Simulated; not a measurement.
Q: Each is relaxed and computed with LDA (plane waves, PAW). Which is the only metal?
A) LiF, rock salt
B) WC, rock salt
C) GaN, rock salt
D) WSe2, P6_3/mmc (W on 2c, Se on 4f)

A: B, WC, rock salt. WC: metal; GaN: gap 0.59 eV (indirect); LiF: gap 9.71 eV; WSe2: gap 0.86 eV (indirect). Not the usual ambient phase: WC, rock salt; GaN, rock salt. Weakly bound layers, chains or molecules computed without a dispersion correction, so cells and soft constants are ill determined: WSe2, P6_3/mmc (W on 2c, Se on 4f). All cells were relaxed under the symmetry of their starts (and spin orders); stability against distortions was not tested throughout. Rows with no word on spin ran without spin polarisation. Scalar-relativistic: spin–orbit coupling is off unless named, which matters more the heavier the elements.

Potentials: the earlier of the program's two PAW sets. The files were generated under PBE; for other functionals the program regenerates the frozen cores, and for LDA and PBEsol the local potential too.
